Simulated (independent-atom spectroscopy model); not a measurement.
Simulated ion backscattering from a thin film (Rutherford cross sections with L'Ecuyer screening, mean atomic weights, no energy loss or resonances); ideal resolution, and atoms about as light as the ion give no peak. Conditions: 1.5 MeV ⁴He ions, scattering angle 160°.

**Question.** Which composition gives this spectrum?

```
energy (keV)  relative intensity
        1286                37.3
        1320               100.0
```

In this model the signal per atom, relative to the largest, is 0.745 for the peak at 1286, 1.00 for the peak at 1320.

A. Sb₂Ru
B. SbRu
C. Sb₃Ru₂
D. Sb₃Ru

**Answer.** A. Assignments: 1286 Ru, 1320 Sb. Intensity over signal per atom gives Ru 37.3/0.745 ≈ 50, Sb 100.0/1.00 ≈ 100, in the ratio 1 : 2.
